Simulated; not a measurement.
# RaRe in the CuAu-type structure

The computed numbers are results of r²SCAN, scalar-relativistic (no spin polarisation) in a plane-wave PAW code at 600 eV, 10×10×6 k-mesh, Gaussian smearing of 0.05 eV. The datasets are the program's generated set soft_2.

```
Ra Re
1.0
     3.50699    0.00000    0.00000
     0.00000    3.50699    0.00000
     0.00000    0.00000    5.47593
Ra Re
1 1
Direct
  0.00000 0.00000 0.00000
  0.50000 0.50000 0.50000
```

The start was a prototype's sites filled with these elements, not a measured cell.

The pressure at this geometry is -9.0 GPa.

Task: Which orbitals carry the states at the Fermi level, and how many states are there?

Result: Within 0.1 eV of it: Re 5d 95 % (shares among the projected shells; no valence p shell of Re is among them). The density of states at the Fermi level is about 3.8 states/eV per cell, averaged over 0.3 eV.

Density of states (tetrahedra, averaged over 0.3 eV; states/eV per cell of 2 atoms; energy in eV from the Fermi level; projections on Löwdin-orthogonalised atomic orbitals, summed over sites):

```
    E  total  Re 5d  Re 6s  Ra 7s  Ra 6p  Ra 6s
-5.20   0.00   0.00   0.00   0.00   0.00   0.00
-4.90   0.04   0.00   0.02   0.01   0.00   0.00
-4.60   0.12   0.00   0.06   0.04   0.00   0.01
-4.30   0.18   0.01   0.10   0.06   0.01   0.01
-4.00   0.25   0.01   0.14   0.07   0.01   0.01
-3.70   0.35   0.02   0.21   0.09   0.02   0.01
-3.40   0.63   0.07   0.41   0.10   0.03   0.01
-3.10   1.27   0.21   0.84   0.11   0.05   0.00
-2.80   0.96   0.17   0.61   0.08   0.03   0.00
-2.50   0.99   0.23   0.57   0.07   0.03   0.00
-2.20   1.27   0.35   0.65   0.07   0.03   0.00
-1.90   0.74   0.37   0.23   0.03   0.01   0.00
-1.60   2.40   1.98   0.06   0.20   0.01   0.01
-1.30   4.52   3.72   0.02   0.45   0.04   0.01
-1.00   5.06   4.30   0.05   0.22   0.05   0.01
-0.70   4.98   4.24   0.12   0.09   0.05   0.00
-0.40   3.63   2.98   0.14   0.10   0.04   0.00
-0.10   3.26   2.82   0.10   0.05   0.02   0.00
 0.20   5.13   4.58   0.09   0.07   0.02   0.00
 0.50   2.52   1.80   0.09   0.18   0.01   0.00
 0.80   2.13   1.14   0.07   0.25   0.01   0.01
 1.10   2.34   0.65   0.11   0.47   0.03   0.01
 1.40   1.98   0.39   0.08   0.38   0.02   0.01
 1.70   1.41   0.27   0.06   0.16   0.01   0.00
 2.00   1.20   0.30   0.07   0.07   0.00   0.00
 2.30   2.04   0.57   0.20   0.12   0.00   0.00
 2.60   1.55   0.30   0.10   0.09   0.00   0.00
 2.90   1.63   0.24   0.08   0.09   0.00   0.00
 3.20   1.74   0.18   0.05   0.07   0.00   0.00
 3.50   1.42   0.14   0.06   0.05   0.00   0.00
 3.80   1.59   0.13   0.08   0.06   0.00   0.00
 4.10   1.43   0.10   0.06   0.05   0.00   0.00
```

The calculation's cell holds 35 valence electrons, an odd number. Without magnetic order each band takes two, so one stays part-filled and the crystal must be a metal. (Only strong correlation, outside this picture, could make a Mott insulator of it.)

Spin–orbit coupling, which matters for such heavy elements, is left out.

Run time: the r2SCAN single point behind this (2 atoms in its input) took 18 s of wall time on 2 threads (processor not recorded). The program was a development build.
